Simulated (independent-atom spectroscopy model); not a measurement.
# GeSb₄Te₄: ion backscattering

Material: GeSb₄Te₄, density 6.289 g/cm³ (from a DFT-relaxed cell). Calculated for a thin film: kinematic factor at the mean atomic weight, Rutherford cross section in the laboratory frame with L'Ecuyer screening, area = atoms × cross section. Energy loss, isotope splitting and nuclear resonances are left out, resolution is ideal, and atoms about as light as the ion give no peak.

Input settings:

```yaml
task: "rbs"
elements: ["Ge", "Sb", "Te"]
counts: [1, 4, 4]
density: 6.289   # g/cm^3
ion: "He"
ion_energy: 2.3   # MeV
scattering_angle: 120   # deg
```

Conditions: 2.3 MeV ⁴He ions, scattering angle 120°.

```
energy (keV)  assignment  relative intensity  kinematic factor  cross section (b/sr)
        1949          Ge                 9.5            0.8475                  1.77
        2084          Sb                96.2            0.9061                  4.49
        2093          Te               100.0            0.9102                  4.67
```
